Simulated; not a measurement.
Phonons of a relaxed structure of Ge by density-functional perturbation theory (low response-accuracy setting, no LO–TO term) at Γ and zone-boundary points with q components 0 or ½ of the primitive reciprocal vectors. All values below come from PBE (plane waves to 420 eV, PAW, scalar-relativistic). Γ-centred k-mesh 14×14×14, Fermi–Dirac smearing 0.05 eV. The values are rounded to 5 cm⁻¹; in metals and narrow-gap cells they move by 10 % and more with mesh and smearing.

```yaml
crystal:
  lattice:
    - [0.00000, 2.88111, 2.88111]
    - [2.88111, 0.00000, 2.88111]
    - [2.88111, 2.88111, 0.00000]
  atoms:
    - { symbol: Ge, position: [0.50000, 0.50000, 0.50000] }
    - { symbol: Ge, position: [0.75000, 0.75000, 0.75000] }
```

Space group Fd-3m (No. 227), diamond type.

```
q            wavenumbers (cm⁻¹; i marks imaginary)
-----------  -------------------------------------
Γ                                 0 (×3), 270 (×3)
L (½, 0, 0)            60 (×2), 210, 220, 265 (×2)
X (½, ½, 0)            75 (×2), 220 (×2), 250 (×2)
```

**Question.** What do these wavenumbers say about the structure?

**Answer.** No instability shows at these points (nothing beyond 15i cm⁻¹, the threshold used here). Other wavevectors were not sampled, so this does not prove stability.

No spin polarisation in the result.
